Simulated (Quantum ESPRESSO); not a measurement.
## How field gradients follow strain in Si (P6₃/mmc)

```
Si
1.0
    3.83132     0.00000     0.00000
   -1.91566     3.31802     0.00000
    0.00000     0.00000     6.33262
Si
4
Direct
  0.33333   0.66667   0.06301
  0.66667   0.33333   0.93699
  0.66667   0.33333   0.56301
  0.33333   0.66667   0.43699
```
The cell comes from the Materials Project (a computed structure). It is Si in P6₃/mmc; whether this form has been observed was not checked. Stability against distortions was not tested.

The last row's change in full: strained by +2 % along the unique axis and by -1 % across it, fractional positions kept; the other rows go along the same path.

Method: field gradients by the PAW reconstruction of the field gradient on a scalar-relativistic PBE ground state (a modified build of Quantum ESPRESSO, JTH datasets), 20 Ha, k-mesh 7×7×4 through Γ. Values are those of the named site's first atom. Cores are frozen. Against all-electron runs on small test molecules, this scheme's |Vzz| missed by −6 % on Si.

Unchanged cell: Vzz Si (a.u.) = 0.044.

Task: How do these values move along the path (axial strain (%): -1, +1, +2)?

Result: 
```tsv
axial strain (%)	Vzz Si (a.u.)
-1	0.003
0	0.044
+1	0.085
+2	0.124
```

As single numbers, gradients under 0.02 a.u. lie near what cutoff and mesh leave (some 0.003 a.u. in our sweeps); these rows share cutoff and mesh counts, so their differences are steadier.
